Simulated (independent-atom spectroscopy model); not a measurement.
Calculated: specular X-ray reflectivity by Parratt recursion with Névot-Croce roughness and Henke factors; no beam divergence or background; θ is the grazing angle of incidence, not 2θ. Photon energy 8047.8 eV (λ = 1.5406 Å).

Q: A film of WO₃ lies on GaAs (density 5.32 g/cm³, roughness 0.71 nm). What thickness, density and surface roughness give this curve?

```csv
θ (°),log₁₀ R
0.08,-0.01
0.11,-0.02
0.14,-0.02
0.17,-0.03
0.2,-0.04
0.23,-0.05
0.26,-0.06
0.29,-0.09
0.32,-0.13
0.35,-0.36
0.38,-0.75
0.41,-1.12
0.44,-1.25
0.47,-1.41
0.5,-1.76
0.53,-1.68
0.56,-1.86
0.59,-2.17
0.62,-2.08
0.65,-2.16
0.68,-2.48
0.71,-2.46
0.74,-2.42
0.77,-2.66
0.8,-2.84
0.83,-2.72
0.86,-2.79
0.89,-3.07
0.92,-3.08
0.95,-2.99
0.98,-3.15
1.01,-3.38
1.04,-3.30
1.07,-3.27
1.1,-3.49
1.13,-3.63
1.16,-3.52
1.19,-3.56
1.22,-3.78
1.25,-3.85
```

A: The curve was made with thickness 37.3 nm, density 7.07 g/cm³ and roughness 0.53 nm. In a fit the fringe spacing fixes the thickness, the fringe contrast, and the critical angle where the film's is the higher one, the density, and the decay at high angle the roughness. Three successive clear minima on this grid, from 0.92° to 1.13°, give λ/(2Δsin θ) ≈ 42 nm without a refraction correction.
